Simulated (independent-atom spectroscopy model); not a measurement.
HoMn₄Al₈: ion backscattering

Material: HoMn₄Al₈, density 4.947 g/cm³ (from a DFT-relaxed cell). Calculated for a thin film: kinematic factor at the mean atomic weight, Rutherford cross section in the laboratory frame with L'Ecuyer screening, area = atoms × cross section. Energy loss, isotope splitting and nuclear resonances are left out, resolution is ideal, and atoms about as light as the ion give no peak.

Conditions: 2 MeV ⁴He ions, scattering angle 120°.

```
energy (keV)  assignment  relative intensity  kinematic factor  cross section (b/sr)
        1277          Al                29.7            0.6384                 0.379
        1607          Mn                55.9            0.8033                  1.43
        1860          Ho               100.0            0.9298                  10.2
```

Task: How do the shares of the listed intensity compare with the atomic fractions?

Result: Ho: 53.9 % of the intensity, 7.7 % of the atoms; Mn: 30.1 % of the intensity, 30.8 % of the atoms; Al: 16.0 % of the intensity, 61.5 % of the atoms. The Rutherford cross section grows roughly as Z².
